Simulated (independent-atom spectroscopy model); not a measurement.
## X-ray reflectivity of BaTiO₃ / SiO₂ / Si₃N₄ / Sc / MgO

Calculated: specular X-ray reflectivity by Parratt recursion with Névot-Croce roughness and Henke factors; no beam divergence or background; θ is the grazing angle of incidence, not 2θ. Photon energy 10000 eV; layers from the top.

```tsv
layer	density (g/cm³)	thickness (nm)	roughness of its top (nm)
BaTiO₃	5.5	7.82	0.97
SiO₂	2.17	6.09	0.37
Si₃N₄	2.84	35.9	0.51
Sc	2.54	3.14	0.7
MgO	3.58	substrate	0.44
```

```tsv
θ (°)	log₁₀ R
0.06	-0.02
0.07	-0.02
0.08	-0.02
0.09	-0.03
0.1	-0.03
0.11	-0.03
0.12	-0.04
0.13	-0.04
0.14	-0.05
0.15	-0.05
0.16	-0.06
0.17	-0.07
0.18	-0.08
0.19	-0.10
0.2	-0.23
0.21	-0.15
0.22	-1.77
0.23	-0.31
0.24	-0.42
0.25	-0.63
0.26	-0.61
0.27	-0.52
0.28	-0.55
0.29	-0.67
0.3	-0.83
0.31	-0.86
0.32	-0.82
0.33	-0.83
0.34	-0.93
0.35	-1.11
0.36	-1.30
0.37	-1.34
0.38	-1.32
0.39	-1.34
0.4	-1.48
0.41	-1.74
0.42	-2.08
0.43	-2.22
0.44	-2.12
0.45	-2.10
0.46	-2.25
0.47	-2.64
0.48	-3.58
0.49	-3.56
0.5	-2.94
0.51	-2.84
0.52	-3.07
0.53	-3.87
0.54	-3.95
0.55	-3.08
0.56	-2.80
0.57	-2.78
0.58	-2.97
0.59	-3.40
0.6	-3.54
0.61	-3.07
0.62	-2.80
0.63	-2.72
0.64	-2.80
0.65	-3.04
```

The reflectivity stays below one half from 0.22° on. Away from its ends the grid shows 9 minima deeper than 0.02 in log₁₀ R, and log₁₀ R is -3.0 at 0.65°.
